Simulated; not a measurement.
## Data sheet: Sn$_{2}$GeTe$_{3}$ (DFT)

Sn$_{2}$GeTe$_{3}$:
```xyz
6
Lattice="4.3515 0.0000 0.0000 -2.1757 3.7685 0.0000 0.0000 0.0000 10.6864" Properties=species:S:1:pos:R:3 pbc="T T T"
Sn     0.0000     2.5123     8.8226
Sn     2.1757     1.2562     1.8638
Ge     0.0000     0.0000     5.3432
Te     0.0000     2.5123     3.7315
Te     2.1757     1.2562     6.9550
Te     0.0000     0.0000     0.0000
```

Space group P-3m1 (No. 164); conventional cell a = b = 4.3515 Å, c = 10.6864 Å, α = β = 90.00°, γ = 120.00°.

Method: DFT-PBEsol with PAW potentials. Geometry: relaxed at this level of theory. Other levels are named where they apply.

Cell and energy:

| Property | Result |
|---|---|
| Volume per atom | 29.21 Å³ |
| Density | 6.57 g/cm³ |
| Formation energy from the elements (no fitted shifts) | -0.21 eV/atom |

Electronic structure:

| Quantity | Result |
|---|---|
| Electronic character | no gap, with almost no states at the Fermi level (zero-gap or semimetallic) |
| Density of states at the Fermi level | 0.00 states/eV per atom (mean over ±0.08 eV) |
| HSE06 gap on the PBEsol cell | 0.22 eV (a hybrid on a coarse mesh can open a false gap in a semimetal) |
| Gap with spin–orbit coupling | about 0.11 eV on the mesh and path |

Mechanics:

| Item | Value |
|---|---|
| Bulk modulus (Birch–Murnaghan fit) | 49.9 GPa |
| Pressure derivative B′ | 4.4 |

Phonons:

| Property | Value |
|---|---|
| Highest zone-centre frequency | 147 cm^-1 |
| Zone-centre stability | unstable, softest mode 26i cm⁻¹ |

The first step of the workflow began from a Materials Project structure, measured or hypothetical; the Crystallography Open Database copy checked does not list it. Whether it is the stable phase at ambient conditions was not checked. The PBEsol relaxation kept the symmetry of its start; of distortions, only those at the zone centre were tested, and some modes there are weakly imaginary. As this level gives no gap, phonon frequencies hold no LO–TO term and depend on the k-mesh and smearing (Fermi–Dirac, 0.1 eV here). The references are the lowest solids computed at this level, not always the standard phases. Spin–orbit coupling is left out wherever it is not named.

Potentials: the later of the program's two PAW sets.
